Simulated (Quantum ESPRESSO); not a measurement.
HfPbO3, space group Pm-3m (No. 221):

```
CELL_PARAMETERS angstrom
      4.15548     0.00000     0.00000
      0.00000     4.15548     0.00000
      0.00000     0.00000     4.15548
ATOMIC_POSITIONS crystal
  Hf 0.50000 0.50000 0.50000
  Pb 0.00000 0.00000 0.00000
  O  0.00000 0.50000 0.50000
  O  0.50000 0.00000 0.50000
  O  0.50000 0.50000 0.00000
```
Geometry: a computed entry of the Materials Project; it was not checked against measured cells. It is HfPbO3 in Pm-3m; whether this form has been observed was not checked. Stability against distortions was not tested. The run has no spin polarisation.

| site | Wyckoff letter | site symmetry |
|---|---|---|
| Hf | b | m-3m |
| Pb | a | m-3m |
| O | c | 4/mmm |

Cores are frozen. Against all-electron runs on small test molecules, this scheme's |Vzz| missed by −2 to +6 % on O.

Question: Where does symmetry force the field gradient to vanish or to be axial, and what does PBE PAW (JTH datasets; density from pw.x of a modified build of Quantum ESPRESSO, gradients reconstructed from it by a script) give?

Answer: 
```csv
site,by symmetry,Vzz (a.u.),η_Q
Hf,vanishes (cubic site),0,–
Pb,vanishes (cubic site),0,–
O,"axial, η = 0 (an axis of order 3 or more)",-0.240,0.00
```
